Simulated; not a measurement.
## SnSe, first-principles data

SnSe:
```cif
data_Se4Sn4
_chemical_formula_sum 'Sn4 Se4'
_space_group_name_H-M_alt 'Fm-3m'
_space_group_IT_number 225
_space_group_name_Hall '-F 4 2 3'
_cell_length_a 6.01495
_cell_length_b 6.01495
_cell_length_c 6.01495
_cell_angle_alpha 90.000
_cell_angle_beta 90.000
_cell_angle_gamma 90.000
loop_
_atom_site_label
_atom_site_type_symbol
_atom_site_symmetry_multiplicity
_atom_site_Wyckoff_symbol
_atom_site_fract_x
_atom_site_fract_y
_atom_site_fract_z
_atom_site_occupancy
Sn1 Sn 4 a 0.00000 0.00000 0.00000 1
Se1 Se 4 b 0.50000 0.50000 0.50000 1
```
(The calculation used a cell of 2 atoms; values per cell refer to that cell.)

Space group Fm-3m (No. 225), rock salt; conventional cell a = b = c = 6.015 Å, α = β = γ = 90.00°.

Method: DFT-r²SCAN with PAW potentials. Geometry: relaxed at this level of theory. Other levels are named where they apply.

### Cell and energy

```json
{
  "volume_per_atom": "27.20 Å³",
  "density": "6.03 g/cm³",
  "Formation energy from the elements (no fitted shifts)": "-0.41 eV/atom"
}
```

### Electronic structure

```json
{
 "electronic_character": "no gap, with almost no states at the Fermi level (zero-gap or semimetallic)",
 "Density of states at the Fermi level": "0.00 states/eV per atom (mean over ±0.08 eV)",
 "HSE06 gap on the r²SCAN cell": "0.41 eV (a hybrid on a coarse mesh can open a false gap in a semimetal)",
 "Gap with spin–orbit coupling": "about 0.23 eV on the mesh and path"
}
```

### Mechanics

```json
{
 "Bulk modulus (Birch–Murnaghan fit)": "52.9 GPa",
 "Pressure derivative B′": "4.2"
}
```

### Charges

```json
{
  "bader_charges": "Sn +0.92, Se -0.92 e"
}
```

The workflow started from a Materials Project entry (that database holds measured and hypothetical structures alike); the Crystallography Open Database files this formula in space group No. 225, but the cells were not matched. It is not the phase usual at ambient conditions (space group No. 62). The r²SCAN relaxation kept the symmetry of its start; whether a distortion lowers the energy is not shown. The references are the lowest solids computed at this level, not always the standard phases. Scalar-relativistic: spin–orbit coupling is off unless named, which matters more the heavier the elements.

Potentials: the later of the program's two PAW sets.
